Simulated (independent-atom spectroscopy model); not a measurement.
Line intensities are computed for a thin foil, without absorption or detector efficiency. Only a fixed set of main lines is modelled (Kα, Kβ; from Sc Lℓ, Lη, Lα, Lβ1-4,6,15, Lγ1-3; from Gd Mα and Mβ, which are rough), and Siegbahn partners within 80 eV are merged at their weighted mean. Lines under 0.5 % are left out. Conditions: 200 keV beam, spectrum up to 20 keV.

**Question.** Every element of the compound shows at least one peak. Which elements are present, and in what ratio?

```tsv
energy (keV)	relative intensity
0.884	5.6
0.907	2.0
1.012	100.0
1.035	38.9
1.107	5.2
4.121	0.74
4.649	19.0
5.042	8.4
5.062	1.3
5.143	2.0
5.384	3.1
5.792	1.4
6.069	0.77
8.631	93.6
9.572	12.8
```

In this model the signal per atom, relative to the largest, is 1.00 for the peak at 1.012, 0.950 for the peak at 4.649.

**Answer.** LaZn₅. Assignments: 0.884 Zn Lℓ, 0.907 Zn Lη, 1.012 Zn Lα1,2, 1.035 Zn Lβ1, 1.107 Zn Lβ3,4, 4.121 La Lℓ, 4.649 La Lα1,2, 5.042 La Lβ1, 5.062 La Lβ4, 5.143 La Lβ3, 5.384 La Lβ2,15, 5.792 La Lγ1, 6.069 La Lγ2,3, 8.631 Zn Kα1,2, 9.572 Zn Kβ1,3. Intensity over signal per atom gives Zn 100.0/1.00 ≈ 100, La 19.0/0.950 ≈ 20, in the ratio 5 : 1.
